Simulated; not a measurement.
Monolayer C (biphenylene network-type, Pmmm in the vacuum cell, 6 atoms) under equal strain ε along x and y, atoms relaxed, r²SCAN+D4 in a plane-wave PAW code. Strained cells keep size and symmetry, so buckling is not allowed; words on stability below refer to the unstrained layer.

```csv
ε (%),tension xx (N/m)
-4,-19.08
-2,-8.72
0,0.00
2,?
4,12.08
```

Question: Fit the shown tensions and predict the withheld one.

Answer: A parabola gives σ = -0.02 + 389.7ε + (-2175)ε² N/m, whose slope estimates C11 + C12. At ε = 0.02 that is 6.90 N/m. The run itself gave 7.35 N/m.

The layer was typed in or built on a layer type; whether it exists free-standing was not checked. It is flat by the symmetry kept. The r²SCAN+D4 relaxation kept the symmetry of its start; whether a distortion lowers the energy is not shown.

Potentials: the later of the program's two PAW sets.
